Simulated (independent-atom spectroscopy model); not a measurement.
# X-ray reflectivity of In / CeO₂ / TiO₂ / SiO₂

Calculated: specular X-ray reflectivity by Parratt recursion with Névot-Croce roughness and Henke factors; no beam divergence or background; θ is the grazing angle of incidence, not 2θ. Photon energy 6930.3 eV; layers from the top.

| layer | density (g/cm³) | thickness (nm) | roughness of its top (nm) |
| --- | --- | --- | --- |
| In | 6.34 | 1.6 | 0.53 |
| CeO₂ | 6.66 | 2.07 | 0.53 |
| TiO₂ | 3.81 | 4.01 | 0.23 |
| SiO₂ | 2.2 | substrate | 0.75 |

| θ (°) | log₁₀ R |
| --- | --- |
| 0.1 | -0.04 |
| 0.15 | -0.06 |
| 0.2 | -0.09 |
| 0.25 | -0.16 |
| 0.3 | -0.41 |
| 0.35 | -0.60 |
| 0.4 | -0.79 |
| 0.45 | -0.99 |
| 0.5 | -1.20 |
| 0.55 | -1.42 |
| 0.6 | -1.63 |
| 0.65 | -1.83 |
| 0.7 | -2.00 |
| 0.75 | -2.13 |
| 0.8 | -2.23 |
| 0.85 | -2.30 |
| 0.9 | -2.38 |
| 0.95 | -2.46 |
| 1 | -2.56 |
| 1.05 | -2.67 |
| 1.1 | -2.81 |
| 1.15 | -2.98 |
| 1.2 | -3.17 |
| 1.25 | -3.40 |
| 1.3 | -3.67 |
| 1.35 | -3.97 |
| 1.4 | -4.29 |
| 1.45 | -4.53 |
| 1.5 | -4.57 |
| 1.55 | -4.49 |
| 1.6 | -4.42 |
| 1.65 | -4.37 |
| 1.7 | -4.36 |
| 1.75 | -4.37 |
| 1.8 | -4.38 |
| 1.85 | -4.41 |
| 1.9 | -4.43 |
| 1.95 | -4.45 |
| 2 | -4.46 |
| 2.05 | -4.48 |

The reflectivity stays below one half from 0.3° on. Away from its ends the grid shows 1 minimum deeper than 0.02 in log₁₀ R, and log₁₀ R is -4.5 at 2.05°.
